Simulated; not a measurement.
A plane-wave DFT run (scalar-relativistic PAW potentials unless the input names others): input and command.

```yaml
crystal:
  lattice:
    - [4.1082712822, 0.0, 0.0]
    - [-2.0541356411, 3.557867296, 0.0]
    - [0.0, 0.0, 4.0518137865]
  atoms:
    - { symbol: "y", position: [0.0, 0.0, 0.0] }
    - { symbol: Zn, position: [0.3333333333, 0.6666666667, 0.5] }
    - { symbol: Si, position: [0.6666666667, 0.3333333333, 0.5] }
basis:
  ecutwfc: 420
kpoints:
  mp_grid: { grid: [9, 9, 9] }
hamiltonian:
  xc: pbe
scf:
  occupations: { method: gaussian, width: 0.1 }
  max_iter: 60
output:
  forces: true
  eigenvalues: true
  stress: true
```

```bash
dft run input.yaml --threads 1 --pin off --max-ram 3072MiB --backend cpu --events-out ev --progress --plain --runs-dir out
```

**Question.** What is wrong with this input?

**Answer.** The program refuses it, because of an unknown element (crystal.atoms[0].symbol: "Y" → "y"). With the sound run's settings it is accepted.

Abridged log:
```
Error: YAML parse error: error: line 7 column 17: `y` is not an element symbol (H … Og, case-exact)
 --> <input>:7:17
  |
5 |     - [0.0, 0.0, 4.0518137865]
6 |   atoms:
7 |     - { symbol: "y", position: [0.0, 0.0, 0.0] }
  |                 ^ `y` is not an element symbol (H … Og, case-exact)
8 |     - { symbol: Zn, position: [0.3333333333, 0.6666666667, 0.5] }
9 |     - { symbol: Si, position: [0.6666666667, 0.3333333333, 0.5] }
  |
```